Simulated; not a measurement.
With plane-wave PAW PBE+D3(BJ), Ge₂Sb₂Te₅ in the trigonal phase (P-3m1; Pearson symbol hP9) relaxes to a = 4.232 Å, c = 16.873 Å. Ge has 6 nearest neighbours from 2.96 Å (octahedral); Sb has 6 nearest neighbours from 2.99 Å (octahedral); Te on 1a has 6 nearest neighbours from 2.98 Å (octahedral); Te on 2d has 6 nearest neighbours from 2.96 Å (octahedral). Its formation energy from the elements is -116 meV/atom, with no fitted shifts.

The Kohn–Sham gap is 0.13 eV (smallest direct gap 0.13 eV). The valence maximum lies at Γ and the conduction minimum on the K–Γ line, 84 % of the way from K (6 equivalent valleys). Gap from PBE+D3(BJ) with spin–orbit coupling: none (metallic). Electrons at the band edge weigh 0.036, 0.16, 0.31 mₑ (principal values). The hole mass is 0.011, 0.011, 0.19 mₑ (principal values).

The PBE+D3(BJ) relaxation kept the symmetry of its start. The references are the lowest solids computed at this level, not always the standard phases. Spin–orbit coupling is left out wherever it is not named.

Potentials: the earlier of the program's two PAW sets.
